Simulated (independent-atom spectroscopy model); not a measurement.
# X-ray fluorescence of BaYCo₄O₇

Material: BaYCo₄O₇, density 5.156 g/cm³ (from a DFT-relaxed cell). Calculated with the Sherman equation for a thick sample under monochromatic light: primary fluorescence only, ideal detector. Only a fixed set of main lines is modelled (Kα, Kβ; from Sc Lℓ, Lη, Lα, Lβ1-4,6,15, Lγ1-3; from Gd Mα and Mβ, which are rough), and Siegbahn partners within 80 eV are merged at their weighted mean. Lines under 1 keV or 0.3 % are left out.

Conditions: 30 keV photons, incidence 30°, take-off 60° from the surface.

| energy (keV) | assignment | relative intensity | depth (μm) |
| --- | --- | --- | --- |
| 4.465 | Ba Lα1,2 | 0.79 | 5.9 |
| 4.827 | Ba Lβ1 | 0.59 | 7.1 |
| 4.897 | Ba Lβ3,4 | 0.50 | 7.4 |
| 6.925 | Co Kα1,2 | 18.9 | 8.8 |
| 7.649 | Co Kβ1,3 | 3.2 | 11 |
| 14.933 | Y Kα1,2 | 100.0 | 27 |
| 16.734 | Y Kβ1,3 | 20.0 | 34 |
| 17.013 | Y Kβ2 | 2.8 | 35 |

The depth is the 1/e sampling depth of each line in this geometry.

No peak is listed for O: its lines are not excited, lie outside the range or fall under the cut.
